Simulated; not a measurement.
BAs (zinc blende, F-43m) at seven volumes, plane-wave PAW HSE06, scaled uniformly. One row is withheld.

| V (Å³/atom) | P (GPa) | gap on the k-mesh (eV) |
|---|---|---|
| 12.354 | 16.58 | 1.74 |
| 12.761 | ? | ? |
| 13.169 | 4.72 | 1.81 |
| 13.576 | 0.00 | 1.84 |
| 13.983 | -4.06 | 1.87 |
| 14.390 | -7.55 | 1.90 |
| 14.798 | -10.55 | 1.93 |

Problem. Fit the shown pressures and predict the withheld one.

Solution. Third-order Birch–Murnaghan: P = (3/2)B₀(x^(7/2) − x^(5/2))[1 + (3/4)(B′ − 4)(x − 1)] with x = (V₀/V)^(2/3). Least squares on the six rows gives V₀ = 13.576 Å³/atom, B₀ = 145.5 GPa, B′ = 4.00. At V = 12.761, x = 1.0421 and P = 10.20 GPa. The run itself gave 10.20 GPa.

Problem. Do the same for the gap.

Solution. A parabola in y = ln(V/V₀) gives E_g = 1.84 + (1.0)y + (0)y² eV; at y = -0.0619 that is 1.78 eV. The run gave 1.78 eV.

The HSE06 relaxation kept the symmetry of its start. Scalar-relativistic: spin–orbit coupling is off unless named, which matters more the heavier the elements.

Potentials: the earlier of the program's two PAW sets. The files were generated under PBE; for other functionals the program regenerates the frozen cores, and for LDA and PBEsol the local potential too.
